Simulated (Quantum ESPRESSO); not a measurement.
```
CELL_PARAMETERS angstrom
      2.85141     1.64626     4.65336
     -2.85141     1.64626     4.65336
      0.00000    -3.29252     4.65336
ATOMIC_POSITIONS crystal
  Sc 0.50000 0.50000 0.50000
  Sc 0.00000 0.00000 0.00000
  F  0.71957 0.25000 0.78043
  F  0.28043 0.75000 0.21957
  F  0.78043 0.71957 0.25000
  F  0.21957 0.28043 0.75000
  F  0.25000 0.78043 0.71957
  F  0.75000 0.21957 0.28043
```
The cell was made here from a computed Materials Project entry: F3 and its equivalents moved by 0.04 Å along (-0.50, -0.87, 0.00), space group kept. The parent is ScF3 in R-3c; whether this form has been observed was not checked. Stability against distortions was not tested. The run has no spin polarisation.

A lattice sum over point charges, one formal value an element (Sc +3, F -1), with no Sternheimer factor, costs far less than a self-consistent run. Taken along the main axis of each site's self-consistent tensor, it gives:

| site | V along that axis, point charges (a.u.) |
|---|---|
| F (atoms 3, 4, 5, 6, 7, 8) | 0.181 |

### Question
How do the values of the PAW reconstruction of the field gradient on a scalar-relativistic PBE ground state (a modified build of Quantum ESPRESSO, JTH datasets) compare?

### Answer
```json
[
 {"site": "F", "Vzz, PAW (a.u.)": "0.635", "PAW over point charges": "3.5"}
]
```
  Cores are frozen. Against all-electron runs on small test molecules, this scheme's |Vzz| missed by −6 to +4 % (−29 % in KF) on F.
